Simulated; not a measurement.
Te2Pd:
```
Te2Pd
1.0
    4.07168     0.00000     0.00000
   -2.03584     3.52617     0.00000
    0.00000     0.00000     5.23060
Te Pd
2 1
Cartesian
  0.00000   2.35078   1.36794
  2.03584   1.17539   3.86266
  0.00000   0.00000   0.00000
```

Relaxed with r²SCAN. Special points in fractions of this cell's reciprocal vectors: Γ (0.000, 0.000, 0.000); M (0.500, 0.000, 0.000); K (0.333, 0.333, 0.000); A (0.000, 0.000, 0.500); L (0.500, 0.000, 0.500); H (0.333, 0.333, 0.500).

Q: List the band energies nearest the Fermi level at these points for the unnamed program at the r²SCAN level (PAW).

A: In eV from the Fermi level; about four levels below and three above (degenerate sets whole), none deeper than 8.9 eV; points with the same levels are listed once.

| k | below | above |
|---|---|---|
| Γ | -3.55 -3.55 -2.51 -0.16 -0.16 | 0.68 0.68 1.83 |
| M | -3.25 -3.16 -3.02 -2.47 | 0.05 2.27 4.25 |
| K | -1.75 -1.75 -1.64 -0.41 -0.41 | 3.94 7.22 8.13 8.13 |
| A | -1.99 -0.98 -0.98 -0.92 | 1.84 1.84 5.08 |
| L | -3.29 -3.01 -1.98 -0.38 | 0.17 1.33 5.15 |
| H | -3.78 -3.78 -3.35 -2.73 -2.73 | 2.39 2.39 7.50 |

Space group P-3m1. The workflow started from a Materials Project entry (that database holds measured and hypothetical structures alike); the Crystallography Open Database files this formula in space group No. 164, but the cells were not matched. Its standing as an ambient phase is unchecked. Symmetry was held in the r²SCAN relaxation; whether a distortion lowers the energy is not shown. No spin polarisation was allowed. Scalar-relativistic: spin–orbit coupling is off unless named, which matters more the heavier the elements.

Potentials: the later of the program's two PAW sets.
